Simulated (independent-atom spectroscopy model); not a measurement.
## Tb₄CuPt₃: ion backscattering

Material: Tb₄CuPt₃, density 12.104 g/cm³ (from a DFT-relaxed cell). Calculated for a thin film: kinematic factor at the mean atomic weight, Rutherford cross section in the laboratory frame with L'Ecuyer screening, area = atoms × cross section. Energy loss, isotope splitting and nuclear resonances are left out, resolution is ideal, and atoms about as light as the ion give no peak.

Input settings:

```yaml
task: "rbs"
elements: ["Tb", "Cu", "Pt"]
counts: [4, 1, 3]
density: 12.104   # g/cm^3
ion: "H"
ion_energy: 0.3   # MeV
scattering_angle: 120   # deg
```

Conditions: 0.3 MeV ¹H ions, scattering angle 120°.

| energy (keV) | assignment | relative intensity | kinematic factor | cross section (b/sr) |
| --- | --- | --- | --- | --- |
| 286.1 | Cu | 4.8 | 0.9536 | 21.2 |
| 294.3 | Tb | 93.7 | 0.9812 | 104 |
| 295.4 | Pt | 100.0 | 0.9846 | 147 |

Question: How do the shares of the listed intensity compare with the atomic fractions?

Answer: Pt: 50.4 % of the intensity, 37.5 % of the atoms; Tb: 47.2 % of the intensity, 50.0 % of the atoms; Cu: 2.4 % of the intensity, 12.5 % of the atoms. The Rutherford cross section grows roughly as Z².
